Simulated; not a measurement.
Given:

KNbO$_{3}$:
```
KNbO3
1.0
    3.94310     0.00000     0.00000
    0.00000     3.94310     0.00000
    0.00000     0.00000     3.99328
Nb K O
1 1 3
Direct
  0.50000   0.50000   0.44212
  0.00000   0.00000   0.93095
  0.50000   0.50000   0.91188
  0.50000   0.00000   0.41052
  0.00000   0.50000   0.41052
```

This is the LDA-relaxed structure.

### Question
All from the unnamed program at the LDA level (PAW), unless another level is named. Predict the bulk modulus (Birch–Murnaghan fit).

### Answer
154 GPa.

### Question
What about the highest zone-centre frequency (without LO–TO term)?

### Answer
571 cm^-1.

Space group P4mm. This is a known high-temperature phase of the composition, computed here at zero pressure and temperature. The LDA relaxation kept the symmetry of its start. At this level the phase is dynamically unstable (imaginary phonons). The run is not spin-polarised.

Potentials: the later of the program's two PAW sets.
